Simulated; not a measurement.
Here is the system:

MnGe:
```yaml
crystal:
  lattice:
    - [4.40089, 0.00000, 0.00000]
    - [0.00000, 4.40089, 0.00000]
    - [0.00000, 0.00000, 2.86863]
  atoms:
    - { symbol: Mn, position: [0.00000, 0.00000, 0.00000] }
    - { symbol: Ge, position: [0.50000, 0.00000, 0.50000] }
    - { symbol: Mn, position: [0.50000, 0.50000, 0.00000] }
    - { symbol: Ge, position: [0.00000, 0.50000, 0.50000] }
```
The run is spin-polarised.

This is the PBE-relaxed structure.

Question: All from plane-wave PAW PBE, unless another level is named. Predict the magnetic order.

Answer: antiferromagnetic.

Question: Give the Bader charges.

Answer: Mn +0.34, Ge -0.34 e.

Space group P4/mmm (L1₀ or tetragonal B2). The cell is a constructed one: a structure type filled with these elements; neither database checked (COD, Materials Project) lists it. Whether it is the stable phase at ambient conditions was not checked. Symmetry was held in the PBE relaxation, as lowered by the spin order; its stability against distortions is not shown here. Magnetic state: antiferromagnetic, chosen from 4 collinear starts compared on coarse meshes (ties went to the first, and starts can fall back to one state), not a proven ground state.

Potentials: the later of the program's two PAW sets.
